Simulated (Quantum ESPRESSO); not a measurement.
# Band energies of Mg₂SeS

```xyz
4
Lattice="4.0984 0.0000 0.0000 0.0000 4.0984 0.0000 0.0000 0.0000 5.7870" Properties=species:S:1:pos:R:3 pbc="T T T"
Mg     2.0492     0.0000     4.2648
Mg     0.0000     2.0492     1.5222
S      0.0000     0.0000     2.8935
Se     2.0492     2.0492     0.0000
```

PBE (pw.x of Quantum ESPRESSO, ONCV potentials, no spin-orbit coupling); path ΓXMΓZRAZ,XR,MA; energies in eV from the valence-band maximum.

```csv
k (1/Å),point,band 17,band 18,band 19,band 20,band 21,band 22,band 23,band 24
0.00,Γ,-1.29,-1.29,-0.11,0.00,0.00,2.85,3.64,5.16
0.33,,-1.97,-1.14,-1.14,-0.41,-0.01,3.91,4.50,6.25
0.77,X,-2.45,-1.63,-1.46,-0.84,-0.10,5.70,5.97,6.10
1.10,,-2.57,-1.52,-1.32,-1.17,-0.74,4.65,5.20,6.24
1.53,M,-3.02,-1.32,-1.16,-1.16,-1.04,3.33,3.76,5.17
1.86,,-2.63,-1.65,-1.35,-0.98,-0.96,4.02,4.62,5.51
2.29,,-1.70,-1.55,-0.90,-0.37,-0.30,3.95,4.72,6.16
2.62,Γ,-1.29,-1.29,-0.11,0.00,0.00,2.85,3.64,5.16
2.73,,-1.27,-1.27,-0.26,-0.03,-0.03,3.03,3.72,5.20
3.05,,-1.52,-1.08,-1.08,-0.31,-0.31,4.44,4.75,5.71
3.16,Z,-1.91,-1.05,-1.05,-0.36,-0.36,4.66,4.91,5.87
3.49,,-2.41,-0.96,-0.80,-0.55,-0.25,4.96,5.20,6.45
3.82,,-3.13,-0.84,-0.50,-0.45,-0.09,4.51,4.75,7.01
3.93,R,-3.19,-0.83,-0.48,-0.42,-0.08,4.44,4.69,7.02
4.21,,-2.99,-1.41,-0.83,-0.66,-0.61,5.27,5.54,6.05
4.50,,-2.56,-2.08,-1.76,-1.21,-1.15,5.29,5.46,6.71
4.69,A,-2.57,-1.91,-1.91,-1.56,-1.40,5.21,5.34,7.36
4.89,,-2.56,-2.10,-1.87,-1.16,-1.12,5.28,5.46,6.86
5.28,,-2.48,-1.70,-1.21,-0.52,-0.34,5.86,5.97,6.15
5.58,,-2.10,-1.18,-0.83,-0.53,-0.31,4.93,5.22,6.10
5.78,Z,-1.91,-1.05,-1.05,-0.36,-0.36,4.66,4.91,5.87
5.78,X,-2.45,-1.63,-1.46,-0.84,-0.10,5.70,5.97,6.10
5.87,,-2.54,-1.51,-1.37,-0.84,-0.10,5.62,5.88,6.10
6.14,,-3.06,-0.83,-0.72,-0.65,-0.08,4.74,4.96,6.73
6.32,R,-3.19,-0.83,-0.48,-0.42,-0.08,4.44,4.69,7.02
6.32,M,-3.02,-1.32,-1.16,-1.16,-1.04,3.33,3.76,5.17
6.43,,-2.99,-1.34,-1.22,-1.22,-1.08,3.47,3.87,5.30
6.86,A,-2.57,-1.91,-1.91,-1.56,-1.40,5.21,5.34,7.36
```

The PBE gap is direct, 2.85 eV at Γ.

Spin-orbit splittings are left out.

Geometry relaxed with PBEsol.

The structure is a Materials Project entry; no match was found in the copy of COD used, and its stability was not checked.
